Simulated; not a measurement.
In PBE (plane waves, PAW), SnSb in the rock salt structure (Fm-3m) relaxes to a = 6.188 Å. Sn has 6 nearest neighbours from 3.09 Å (octahedral); Sb has 6 nearest neighbours from 3.09 Å (octahedral). Against the elements it lies at 0.008 eV/atom, with no fitted shifts.

Electronic character: metallic (no gap).

The bulk modulus is 51.2 GPa.

The workflow started from an entry of the Crystallography Open Database (COD), which files this formula under 2 space groups. Whether it is the stable phase at ambient conditions was not checked. The cell was relaxed with PBE under the symmetry of its start; whether a distortion lowers the energy is not shown. The references are the lowest solids computed at this level, not always the standard phases. Spin–orbit coupling is left out wherever it is not named.

Potentials: the later of the program's two PAW sets.
